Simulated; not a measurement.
A slice through CdTe (rock salt). The slice is one period of a {100} plane (indices of the conventional cell) through atoms, with edges u (4.26 Å) and v (4.26 Å, at 90° to u); positions are given as fractions (u, v).

Calculation: PBE-D3(BJ) (plane waves to 420 eV, PAW, scalar-relativistic). k mesh 13×13×13. Near the nuclei the fields are pseudised (PAW); where an atom keeps semicore shells as valence, they peak there. CdTe was relaxed with its symmetry unable to fall. Spin-orbit coupling is left out, though Te is heavy. The relaxation of CdTe began in Pnma and ended in this group. This is one of several known forms of CdTe; the measured ambient cells at hand have space group No. 216.

```
|98764321000001234678|
|87653321000001233567|
|66543221100011223456|
|44333221111111223334|
|33322222223222222233|
|22222223445443222222|
|11111234567654321111|
|00011245788875421100|
|00001246899986421000|
|00001357899987531000|
|00001246899986421000|
|00011245788875421100|
|11111234567654321111|
|22222223445443222222|
|33322222223222222233|
|44333221111111223334|
|66543221100011223456|
|87653321000001233567|
|98764321000001234678|
|99864321000001234689|
```
Scale: ten equal steps from -1.20 (start of '0') to 1.42 (end of '9'), in the order '0123456789'. Values: log₁₀ of the valence density in e/Å³. The map has 20 points along u (one character each, u = 0 at the left) and 20 along v (v = 0 in the bottom row). The scale is logarithmic, as a density can span decades between atoms and voids.

**Question.** Where are the atoms on this slice, and which are they?

**Answer.** Cd at (0.50, 0.50); Te at (0.00, 0.00).
